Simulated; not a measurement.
Input:

TiTe2:
```cif
data_Te2Ti
_chemical_formula_sum 'Ti1 Te2'
_space_group_name_H-M_alt 'P 1'
_space_group_IT_number 1
_cell_length_a 3.77175
_cell_length_b 3.77175
_cell_length_c 6.87588
_cell_angle_alpha 90.000
_cell_angle_beta 90.000
_cell_angle_gamma 120.000
loop_
_space_group_symop_operation_xyz
  'x, y, z'
loop_
_atom_site_label
_atom_site_type_symbol
_atom_site_fract_x
_atom_site_fract_y
_atom_site_fract_z
_atom_site_occupancy
Ti1 Ti 0.00000 0.00000 0.00000 1
Te1 Te 0.66667 0.33333 0.74861 1
Te2 Te 0.33333 0.66667 0.25139 1
```

This is the PBE-relaxed structure.

Question: All from DFT-PBE with PAW potentials, unless another level is named. Predict the electronic character.

Answer: metallic (no gap).

Question: What about the formation energy from the elements (no fitted shifts)?

Answer: -68 kJ/mol of atoms.

Question: Give the density of states at the Fermi level.

Answer: 0.51 states/eV per atom (mean over ±0.08 eV).

Space group P-3m1 (CdI2 type). The PBE relaxation kept the symmetry of its start. The run is not spin-polarised. A crystal of weakly bound layers computed without a dispersion correction: the cell and the soft elastic constants depend strongly on that. The references are the lowest solids computed at this level, not always the standard phases. Spin–orbit coupling is left out wherever it is not named.

Potentials: the later of the program's two PAW sets.
